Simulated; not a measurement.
TaN:
```xyz
6
Lattice="5.1633 0.0000 0.0000 -2.5817 4.4716 0.0000 0.0000 0.0000 2.8908" Properties=species:S:1:pos:R:3 pbc="T T T"
Ta     0.0000     0.0000     0.0000
Ta     0.0000     2.9810     1.4454
Ta     2.5817     1.4905     1.4454
N      2.5817     0.0000     0.0000
N      1.2908     2.2358     0.0000
N     -1.2908     2.2358     0.0000
```

Relaxed with LDA. Special points in fractions of this cell's reciprocal vectors: Γ (0.000, 0.000, 0.000); M (0.500, 0.000, 0.000); K (0.333, 0.333, 0.000); A (0.000, 0.000, 0.500); L (0.500, 0.000, 0.500); H (0.333, 0.333, 0.500).

Task: List the band energies nearest the Fermi level at these points for LDA in a plane-wave PAW code.

Result: In eV from the Fermi level; about four levels below and three above (degenerate sets whole), none deeper than 8.9 eV; points with the same levels are listed once.

```tsv
k	below	above
Γ	-2.37 -1.93 -1.14 -1.14	0.99 0.99 1.42
M	-3.27 -2.75 -1.51 -0.53	1.53 2.04 2.05
K	-2.94 -2.80 -0.95 -0.95	2.19 2.22 2.22
A	-3.62 -3.62 -2.97 -2.97 -1.78	1.05 1.05 1.73
L	-3.28 -2.98 -1.93 -1.08	1.24 1.54 3.33
H	-3.54 -3.54 -2.32 -2.32 -1.57	2.80 2.80 2.90 2.90
```

Space group P6/mmm. The workflow started from an entry of the Crystallography Open Database (COD), which files this formula under 5 space groups. It is not the phase usual at ambient conditions (space group No. 189). Symmetry was held in the LDA relaxation. At this level the phase is dynamically unstable (imaginary phonons). No spin polarisation was allowed. Scalar-relativistic: spin–orbit coupling is off unless named, which matters more the heavier the elements.

Potentials: the earlier of the program's two PAW sets. The files were generated under PBE; for other functionals the program regenerates the frozen cores, and for LDA and PBEsol the local potential too.
